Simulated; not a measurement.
**AgBiBr$_{2}$ in the program, settings compared**

Launch command:

```bash
dft run input.yaml --threads 1 --pin off --max-ram 2560MiB --backend cpu --events-out ev --progress --plain --runs-dir out
```

Input:

```yaml
crystal:
  lattice:
    - [-3.93721968, 3.9378662, 3.61618262]
    - [3.93701283, -3.93802709, 3.61613165]
    - [3.93689392, 3.93770132, -3.61635749]
  atoms:
    - { symbol: Br, position: [0.680552, 0.181126, 0.856894] }
    - { symbol: Br, position: [0.18152, 0.314797, 0.508866] }
    - { symbol: Br, position: [0.316782, 0.819043, 0.138385] }
    - { symbol: Br, position: [0.804291, 0.680547, 0.503307] }
    - { symbol: Bi, position: [0.253109, 0.252457, 0.005662] }
    - { symbol: Bi, position: [0.762499, 0.756353, 0.98955] }
    - { symbol: Ag, position: [0.249456, 0.745663, 0.502102] }
    - { symbol: Ag, position: [0.753745, 0.252788, 0.505785] }
kpoints:
  mp_grid: { grid: [4, 4, 3], shift: [0.5, 0.5, 0.0] }
magnetization:
  spin_polarized: false
scf:
  occupations: { method: fermi_dirac }
hamiltonian:
  pseudopotentials: { kind: paw }
  xc: pbe
basis:
  ecutwfc: 420
output:
  forces: true
  stress: true
  eigenvalues: true
```

Origin of the cell: a known structure type with other elements, at an estimated volume, so it need not be a known compound.

The smearing width isn't typed, so it takes its default of 0.1 eV.

Output of this run (shortened):

```
SCF iter   1: F=—  HF=-51107.620059 eV  Δρ=1.91e-3  dr2=1.56e-2  defer=4
SCF iter   2: F=—  HF=-51107.621213 eV  Δρ=9.79e-4  dr2=6.45e-3  defer=5
SCF iter   3: F=—  HF=-51107.620364 eV  Δρ=4.25e-4  dr2=1.68e-3  defer=5
SCF iter   4: F=—  HF=-51107.619961 eV  Δρ=1.69e-4  dr2=1.01e-4  defer=5
SCF iter   5: F=—  HF=-51107.619956 eV  Δρ=5.24e-5  dr2=1.93e-5  defer=5
SCF iter   6: F=—  HF=-51107.619906 eV  Δρ=1.71e-5  dr2=9.54e-7  defer=5
SCF iter   7: F=-51107.619906 eV  HF=-51107.619906 eV  Δρ=5.17e-6  dr2=9.70e-8
SCF 1 converged in 7 iterations: F = -51107.619906 eV  dr2 = 9.70e-8
SCF converged after 7 iterations
Free energy (F): -51107.619906 eV
Harris-Foulkes:  -51107.619906 eV  (|F-HF|=3.57e-8)
Internal energy: -51107.448918 eV  (E = F + TS)
E sigma→0 (E₀):  -51107.534412 eV
Entropy (-TS):   -0.170989 eV (-21.374 meV/atom)
Fermi energy:    8.379468 eV
--- Per-component energies (eV) ---
  E_band       = -1035.100341
  E_kinetic    = 2187.349743
  E_local      = -10896.468338  (includes V_loc(G=0)·N_el)
  E_nonlocal   = 1568.407588
  E_hartree    = 4359.465525
  E_xc         = -1723.042775
  E_vxc        = -1162.986903  (∫ρ·V_xc dr)
  E_paw        = -38122.658267  (= ΣΔE_a)
  E_vpaw       = -1450.344116  (= ΣTr[D̂ρ^β])
  E_aug_tail   = -0.000240  (compensation charges beyond the density's cutoff)
  E_ewald      = -8480.502154
  E_smearing   = -0.170989  (= −TS)
  Σ components = -51107.619906   (vs F -51107.619906, Δ=0.00e0)
--- Forces (eV/Å), atoms counted from 1 ---
  atom   1  Br     0.275519     0.204845    -0.122588
  atom   2  Br    -0.074765     0.068054     0.011512
  atom   3  Br    -0.177554    -0.061774     0.000420
  atom   4  Br    -0.120149    -0.073728     0.081406
  atom   5  Bi    -0.020197     0.024968    -0.203476
  atom   6  Bi     0.175100     0.004603     0.286382
  atom   7  Ag     0.022852    -0.058257    -0.127712
  atom   8  Ag    -0.080836    -0.108723     0.074060
  max |Σ_I F_I| component: 3.05e-5 eV/Å
--- Stress (GPa, compression-positive) ---
        1.730475       0.104370      -0.170447
        0.104370       1.860802      -0.239773
       -0.170448      -0.239773      -1.513255
  P = ⅓ Tr σ = 0.6927 GPa (6.927 kbar)
```

The same input was run again with these changes:

1. `kpoints.mp_grid.grid` [4, 4, 3] → [2, 2, 2]; `scf.algorithm` default → density_mixing
2. `kpoints.mp_grid.grid` [4, 4, 3] → [3, 3, 2]; `hamiltonian.xc` pbe → lda
3. `basis.ecutrho_ratio` default → 6
4. `scf.mixing` default → { algorithm: anderson, beta: 0.005, ndim: 1 }; `scf.max_iter` default → 50

```json
{"run": "base", "end": "converged", "SCF iterations": "7", "P (GPa)": "0.69", "max force component (eV/Å)": "0.286", "moment (μB)": "–", "ΔE(σ→0) (meV/atom)": "0"}
{"run": "1", "end": "converged", "SCF iterations": "9", "P (GPa)": "0.62", "max force component (eV/Å)": "0.309", "moment (μB)": "–", "ΔE(σ→0) (meV/atom)": "10.88"}
{"run": "2", "end": "converged", "SCF iterations": "8", "P (GPa)": "-4.32", "max force component (eV/Å)": "0.255", "moment (μB)": "–", "ΔE(σ→0) (meV/atom)": "–"}
{"run": "3", "end": "converged", "SCF iterations": "7", "P (GPa)": "0.69", "max force component (eV/Å)": "0.286", "moment (μB)": "–", "ΔE(σ→0) (meV/atom)": "0.00"}
{"run": "4", "end": "converged", "SCF iterations": "37", "P (GPa)": "0.69", "max force component (eV/Å)": "0.286", "moment (μB)": "–", "ΔE(σ→0) (meV/atom)": "0.00"}
```

Energies are compared only where functional, datasets, charge and starting cell are the same.

Not properties of the system: run 1 (too coarse or loose: `kpoints.mp_grid.grid` = [2, 2, 2]), run 2 (too coarse or loose: `kpoints.mp_grid.grid` = [3, 3, 2]).

Caveats of the base run: no spin-orbit coupling, though heavy elements are present; the k mesh is coarse if the cell is a metal.

Time of the base run: 8.2 s on 1 thread of AMD EPYC 9R45 96-Core Processor (Zen 5), with other jobs on the host, peak memory 0.61 GiB, from the program's own first density.
